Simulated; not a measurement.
C in space group R-3m (No. 166; C on 6c, C on 6c, C on 6c) is relaxed with plane-wave PAW PBEsol. What lattice parameters of the conventional cell result?

a = 2.503 Å, c = 18.637 Å.

Give the free coordinates with the occupied sites.

In one choice of origin and axes:

```json
[
 {"atom": "C", "site": "6c", "symmetry": "3m", "x": "0.0000", "y": "0.0000", "z": "0.2643"},
 {"atom": "C", "site": "6c", "symmetry": "3m", "x": "0.0000", "y": "0.0000", "z": "0.1807"},
 {"atom": "C", "site": "6c", "symmetry": "3m", "x": "0.0000", "y": "0.0000", "z": "0.0412"}
]
```

Is it a metal or does it have a gap at this level?

A gap of 4.39 eV, indirect.

The start of the workflow was typed in or built on a structure type; the Crystallography Open Database files this formula in space group No. 166, but the cells were not matched. It is not the phase usual at ambient conditions (space group No. 194, 227). The PBEsol relaxation kept the symmetry of its start; of distortions, only those at the zone centre were tested.

Potentials: the earlier of the program's two PAW sets. The files were generated under PBE; for other functionals the program regenerates the frozen cores, and for LDA and PBEsol the local potential too.
